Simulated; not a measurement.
## S4I2O15: field gradients at two levels of theory

Cell: a computed structure from the Materials Project (it need not be an observed phase), atoms as given.

```yaml
crystal:
  lattice:
    - [5.45144, 0.00000, 0.00000]
    - [-2.18963, 6.30773, 0.00000]
    - [-0.70581, -1.23097, 8.96658]
  atoms:
    - { symbol: S, position: [0.71599, 0.32376, 0.86027] }
    - { symbol: S, position: [0.55175, 0.78865, 0.23284] }
    - { symbol: S, position: [0.36818, 0.34832, 0.28804] }
    - { symbol: S, position: [0.12443, 0.83464, 0.64229] }
    - { symbol: I, position: [0.05048, 0.34593, 0.56628] }
    - { symbol: I, position: [0.84852, 0.81666, 0.95179] }
    - { symbol: O, position: [0.88339, 0.82134, 0.71836] }
    - { symbol: O, position: [0.02178, 0.62173, 0.52269] }
    - { symbol: O, position: [0.93126, 0.55254, 0.93114] }
    - { symbol: O, position: [0.37352, 0.42328, 0.45782] }
    - { symbol: O, position: [0.71242, 0.32648, 0.69447] }
    - { symbol: O, position: [0.13371, 0.17929, 0.23369] }
    - { symbol: O, position: [0.33272, 0.54633, 0.21135] }
    - { symbol: O, position: [0.78921, 0.75125, 0.17139] }
    - { symbol: O, position: [0.33690, 0.82883, 0.74058] }
    - { symbol: O, position: [0.61948, 0.33881, 0.27083] }
    - { symbol: O, position: [0.16710, 0.00160, 0.54885] }
    - { symbol: O, position: [0.46729, 0.31133, 0.90339] }
    - { symbol: O, position: [0.61142, 0.86026, 0.38766] }
    - { symbol: O, position: [0.84517, 0.18325, 0.91119] }
    - { symbol: O, position: [0.43291, 0.89092, 0.13441] }
```

Atoms are numbered from 1 in the order listed; like atoms form one site, named after its first atom.

First run. Computed with an electronic-structure code: DFT, PBE, plane waves and PAW, scalar-relativistic, 420 eV cutoff, Γ-centred 5×4×3 k-points, Fermi–Dirac smearing 0.02 eV.

```csv
site,atom,V_zz (10²¹ V/m²),η
S1,1,5.72,0.95
S2,2,-7.94,0.84
S3,3,-8.44,0.57
S4,4,-5.70,0.76
I5,5,-207.4,0.10
I6,6,-213.8,0.10
O8,8,16.93,0.74
O9,9,16.63,0.73
O10,10,15.23,0.55
O13,13,16.55,0.70
O14,14,14.14,0.64
O16,16,11.00,0.05
O17,17,12.40,0.27
O20,20,12.96,0.20
```

Second run. The same atoms and settings, except that the functional is r2SCAN and the cutoff is 500 eV.

Question: What does the second run give?

Answer: 

```
site  atom    V_zz     η  change of V_zz
  S1     1    6.30  0.94           +0.58
  S2     2   -8.54  0.85           -0.60
  S3     3   -9.08  0.57           -0.64
  S4     4   -6.16  0.79           -0.46
  I5     5  -210.0  0.11           -2.58
  I6     6  -216.6  0.11           -2.77
  O8     8   17.54  0.75           +0.61
  O9     9   17.20  0.74           +0.57
 O10    10   15.80  0.57           +0.57
 O13    13   17.07  0.71           +0.52
 O14    14   14.64  0.64           +0.50
 O16    16   11.45  0.05           +0.45
 O17    17   12.86  0.27           +0.46
 O20    20   13.33  0.19           +0.37
```

The largest change of V_zz is on I6, from -213.8 to -216.6. In per cent, |V_zz| changes by +8 to +10 on S, +1 on I, +3 to +4 on O (all sites that start above 0.5). The table leaves out 7 of the 21 sites, with |V_zz| up to 14.94; their tensors move by 0.51 at most along any direction. The statements above cover all sites.

Without spin–orbit coupling the gradients at and beside I can be off by some per cent, at some sites by more.
For the first run: At this cell the PBE pressure is 7 GPa, so with PBE the cell would grow if it were relaxed. The entry's cell may itself be off. The largest force is 1.3 eV/Å, so the atoms aren't at the calculated equilibrium and relaxing them would move these values.
For the second run: The largest force is 0.4 eV/Å, so the atoms aren't at the calculated equilibrium and relaxing them would move these values. With these PAW files V_zz is typically within 2 to 3 % of all-electron values, but misses above 10 % occur on I.

Of two timed runs behind this (inputs of 21 atoms), the shorter took 2.8 min of wall time and the longer 4.9 min, on 2 threads of Arm Neoverse N1. Launch command: `dft run input.yaml --threads 2 --pin off --max-ram 5120MiB --backend cpu --events-out ev --progress --plain --runs-dir out`. The hosts were shared with other jobs. The program was a development build.
